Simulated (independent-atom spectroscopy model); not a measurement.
**Electron backscattering and penetration of TbCrB₄**

Material: TbCrB₄, density 7.147 g/cm³ (from a DFT-relaxed cell). Monte Carlo simulation with 6000 electron tracks, free-atom Dirac elastic cross sections and the Joy-Luo stopping power; no straggling, secondaries or channelling.

Beam tilt 45° from the normal.

```
beam (keV)  backscatter coefficient  mean exit energy / beam energy  depth holding 99 % of tracks (nm)  median deposition depth (nm)  radius holding 90 % of exits (nm)
         2                     0.39                            0.70                                 37                           9.4                                 20
         3                     0.41                            0.71                                 65                            17                                 37
         5                     0.42                            0.72                                140                            37                                 81
```

Run: 0.24 s of CPU time on 1 thread of Intel(R) Xeon(R) Processor @ 2.60GHz (shared host), peak memory 0.87 GiB.
